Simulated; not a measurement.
Crystals of one structure type (MoSi2 or CaC2 type), relaxed and computed with plane-wave PAW PBE.

| crystal | a (Å) | V (Å³/atom) | B₀ by P(V) fit (GPa) | ΔH_f (eV/atom) | spin order and moments (μB) |
|---|---|---|---|---|---|
| TiGe2 | 3.375 | 16.41 | 105 | -0.26 | not spin-polarised |
| VGe2 | 3.282 | 14.87 | 130 | -0.13 | moments vanished |
| FeGe2 | 3.293 | 14.69 | 105 | 0.15 | ferromagnetic; net 0.64 per atom; largest site about 2.0 |
| YGe2 | 3.564 | 21.25 | 68.7 | -0.40 | not spin-polarised |
| Ge2Rh | 3.407 | 15.94 | 124 | -0.12 | not spin-polarised |
| HfGe2 | 3.465 | 18.19 | 99.2 | -0.25 | not spin-polarised |
| TaGe2 | 3.399 | 16.46 | 147 | -0.18 | not spin-polarised |
| Ge2Pt | 3.635 | 17.59 | 106 | 0.02 | not spin-polarised |

Spin orders computed, not proven ground states: FeGe2, MoSi2 or CaC2 type ferromagnetic. Constructed cells (a structure type filled with these elements, in neither database checked): TiGe2, MoSi2 or CaC2 type; VGe2, MoSi2 or CaC2 type; FeGe2, MoSi2 or CaC2 type; YGe2, MoSi2 or CaC2 type; Ge2Rh, MoSi2 or CaC2 type; HfGe2, MoSi2 or CaC2 type; TaGe2, MoSi2 or CaC2 type; Ge2Pt, MoSi2 or CaC2 type. Began spin-polarised and lost the moments: VGe2, MoSi2 or CaC2 type. All cells were relaxed under the symmetry of their starts (and spin orders); stability against distortions was not tested throughout. Rows with no word on spin ran without spin polarisation. Spin–orbit coupling is left out wherever it is not named.

Potentials: the later of the program's two PAW sets.

Formation energies count from the lowest solids of the elements computed at the same level, not from gases.
